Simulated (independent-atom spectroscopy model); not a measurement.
## X-ray reflectivity of AlN / Ta / Si

Calculated: specular X-ray reflectivity by Parratt recursion with Névot-Croce roughness and Henke factors; no beam divergence or background; θ is the grazing angle of incidence, not 2θ. Photon energy 10000 eV; layers from the top.

| layer | density (g/cm³) | thickness (nm) | roughness of its top (nm) |
| --- | --- | --- | --- |
| AlN | 3.08 | 18.6 | 0.73 |
| Ta | 15.12 | 1.62 | 0.49 |
| Si | 2.33 | substrate | 0.29 |

(θ (°), log₁₀ R): (0.090, 0.00), (0.130, -0.01), (0.170, -0.01), (0.210, -0.11), (0.250, -1.19), (0.290, -0.86), (0.330, -0.90), (0.370, -1.45), (0.410, -1.63), (0.450, -1.38), (0.490, -1.48), (0.530, -1.85), (0.570, -1.99), (0.610, -1.83), (0.650, -1.86), (0.690, -2.11), (0.730, -2.31), (0.770, -2.24), (0.810, -2.21), (0.850, -2.36), (0.890, -2.58), (0.930, -2.62), (0.970, -2.57), (1.010, -2.65), (1.050, -2.84), (1.090, -2.96), (1.130, -2.94), (1.170, -2.97), (1.210, -3.11), (1.250, -3.28), (1.290, -3.33), (1.330, -3.34), (1.370, -3.44), (1.410, -3.60), (1.450, -3.71), (1.490, -3.74), (1.530, -3.80), (1.570, -3.95), (1.610, -4.09), (1.650, -4.16), (1.690, -4.22), (1.730, -4.34), (1.770, -4.49), (1.810, -4.59), (1.850, -4.65), (1.890, -4.74), (1.930, -4.88), (1.970, -4.98), (2.010, -5.03), (2.050, -5.09)

The reflectivity stays below one half from 0.25° on. Away from its ends the grid shows 5 minima deeper than 0.02 in log₁₀ R, and log₁₀ R is -5.1 at 2.05°.
